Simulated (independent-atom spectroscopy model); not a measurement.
Peak areas are calculated for a homogeneous solid (computed cross sections, dipole angular factors, TPP-2M paths, tabulated binding energies of the elements, no chemical shifts). The TPP-2M gap parameter is set to 0, which shortens the paths if the solid is an insulator. Listed are full shells bound by more than 14 eV, with kinetic energy above 150 eV and area above 1 % of the strongest (a doublet is listed only if both partners pass the cuts on binding and kinetic energy, and then whole if its stronger partner passes 1 %); Auger lines and the 2s levels of N, O and F are left out, and shallow levels are bands in real solids. Conditions: photon energy 1486.7 eV, 54.7° between source and analyser; density 11.756 g/cm³.

**Question.** Which composition gives this spectrum?

| binding energy (eV) | relative intensity |
| --- | --- |
| 23.9 | 14.4 |
| 24.9 | 10.1 |
| 51.7 | 6.2 |
| 65.3 | 2.6 |
| 71.2 | 51.0 |
| 74.5 | 40.0 |
| 83.6 | 23.5 |
| 101.7 | 2.7 |
| 137.1 | 6.8 |
| 314.6 | 58.5 |
| 331.6 | 39.8 |
| 484.9 | 100.0 |
| 493.2 | 68.7 |
| 519.4 | 26.1 |
| 609.1 | 9.0 |
| 714.6 | 54.0 |
| 725.4 | 7.3 |
| 756.5 | 25.3 |
| 884.7 | 16.1 |

In this model the signal per atom, relative to the largest, is 1.00 for the peak at 484.9, 0.878 for the peak at 314.6.

A. Sn₂Pt
B. Sn₃Pt₂
C. SnPt
D. Sn₄Pt

**Answer.** B. Assignments: 23.9 Sn 4d5/2, 24.9 Sn 4d3/2, 51.7 Pt 5p3/2, 65.3 Pt 5p1/2, 71.2 Pt 4f7/2, 74.5 Pt 4f5/2, 83.6 Sn 4p, 101.7 Pt 5s, 137.1 Sn 4s, 314.6 Pt 4d5/2, 331.6 Pt 4d3/2, 484.9 Sn 3d5/2, 493.2 Sn 3d3/2, 519.4 Pt 4p3/2, 609.1 Pt 4p1/2, 714.6 Sn 3p3/2, 725.4 Pt 4s, 756.5 Sn 3p1/2, 884.7 Sn 3s. Intensity over signal per atom gives Sn 100.0/1.00 ≈ 100, Pt 58.5/0.878 ≈ 67, in the ratio 3 : 2.
